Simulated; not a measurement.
As2O3 in space group P2_1/c (No. 14; Pearson symbol mP20) at seven volumes, plane-wave PAW LDA, shape and atoms relaxed at each. One row is withheld.

```csv
V (Å³/atom),P (GPa)
12.982,3.34
13.410,1.94
13.838,0.84
14.266,0.00
14.694,-0.65
15.122,?
15.550,-1.48
```

Question: Fit the shown pressures and predict the withheld one.

Answer: P = (3/2)B₀(x^(7/2) − x^(5/2))[1 + (3/4)(B′ − 4)(x − 1)] with x = (V₀/V)^(2/3). Least squares on the six rows gives V₀ = 14.265 Å³/atom, B₀ = 24.6 GPa, B′ = 8.03. At V = 15.122, x = 0.9619 and P = -1.13 GPa. The run itself gave -1.13 GPa.

The workflow started from a Materials Project entry (that database holds measured and hypothetical structures alike); the Crystallography Open Database files this formula in space group No. 14, but the cells were not matched. Its standing as an ambient phase is unchecked. Symmetry was held in the LDA relaxation; phonons on a q-mesh show no instability. LDA tends to overbind, so the equilibrium volume is probably too small. A crystal of weakly bound layers computed without a dispersion correction: the cell and the soft elastic constants depend strongly on that.

Potentials: the later of the program's two PAW sets.
